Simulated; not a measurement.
In r²SCAN (plane waves, PAW), CaO in the CsCl type structure (Pm-3m) relaxes to a = 2.903 Å. Ca has 8 nearest neighbours from 2.51 Å (cubic); O has 8 nearest neighbours from 2.51 Å (cubic). Its formation energy from the elements is -2718 meV/atom, with no fitted shifts.

The Kohn–Sham gap is 3.27 eV (indirect). The valence maximum lies at M and the conduction minimum at Γ. The screened hybrid HSE06 puts the gap at 4.48 eV. The hole mass is 0.33, 1.9, 1.9 mₑ (principal values).

The bulk modulus is 1220 kbar. The relaxed-ion elastic constants in GPa are C11 = 392, C12 = -12.9, C44 = -5.3. Bader charges are Ca +1.51, O -1.51 e.

This is a known high-pressure phase of the composition, computed here at zero pressure and temperature. Symmetry was held in the r²SCAN relaxation. At this level the phase is mechanically unstable. The references are the lowest solids computed at this level, not always the standard phases (solids in place of the gases).

Potentials: the earlier of the program's two PAW sets. The files were generated under PBE; for other functionals the program regenerates the frozen cores, and for LDA and PBEsol the local potential too.
